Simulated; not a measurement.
**A decomposition energy, worked out: In3Ga2P5**

Method: DFT PBE, scalar-relativistic, plane waves, PAW. All cells share a 420 eV cutoff and Γ-centred k meshes spaced at most about 0.3 Å⁻¹ (about 0.25 or finer for metals, 2π included). No spin polarisation.

The zero of energy is the elements' standard structures at the same level; no fitted shifts are applied. The references include black phosphorus.

These are static total energies at zero pressure. The reference form of P is held partly by dispersion forces, which this level lacks.

A trial structure of In3Ga2P5 (reached from: In and Ga ordered on rock salt sites; relaxed: space group R-3m (No. 166), a = 3.828 Å, c = 46.338 Å) has a formation energy of 0.009 eV/atom. At its composition the lowest mixture among the elements and 7 reference phases computed alike (others may be missing) consists of these:

```json
{"phase": "GaP (F-43m)", "source": "Materials Project", "ΔE_f (eV/atom)": "-0.432"}
{"phase": "InP (F-43m)", "source": "Materials Project", "ΔE_f (eV/atom)": "-0.245"}
```

Q: Write the balanced decomposition and find its energy per atom, per formula unit and per mole of formula units.

A: Balancing In, Ga and P gives In3Ga2P5 → 2 GaP + 3 InP. The left side holds 10 atoms, and the products take 4/10 (GaP) and 6/10 (InP) of them. The mixture therefore lies at 4/10 × (-0.432) + 6/10 × (-0.245) = -0.320 eV/atom. The reaction energy is -0.320 − (0.009) = -0.329 eV/atom. Times 10 atoms that is -3.290 eV per In3Ga2P5, and times 96.485 it is -317 kJ per mole of In3Ga2P5. Decomposition is downhill, so the trial structure is unstable against this mixture.
